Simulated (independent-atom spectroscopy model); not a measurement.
Computed as the mass-weighted sum of elemental attenuation coefficients from the Elam tables. Densities come from database cells, mostly DFT-relaxed, and some compounds are hypothetical. Photon energy 15 keV.

Q: Which material comes closest to a target of 0.019 for narrow-beam half-value layer (mm)?
A. EuInRh (9.009 g/cm³)
B. SrMg₃ (2.347 g/cm³)
C. YDyFe₂O₆ (6.517 g/cm³)
D. Dy₂InGe₂ (8.754 g/cm³)
E. NaZr₂CuF₁₁ (3.551 g/cm³)
F. PrAl₈Cr₄ (4.553 g/cm³)

A: C. The values are Dy₂InGe₂ 0.00901; EuInRh 0.0126; YDyFe₂O₆ 0.0195; PrAl₈Cr₄ 0.0392; NaZr₂CuF₁₁ 0.0949; SrMg₃ 0.207.
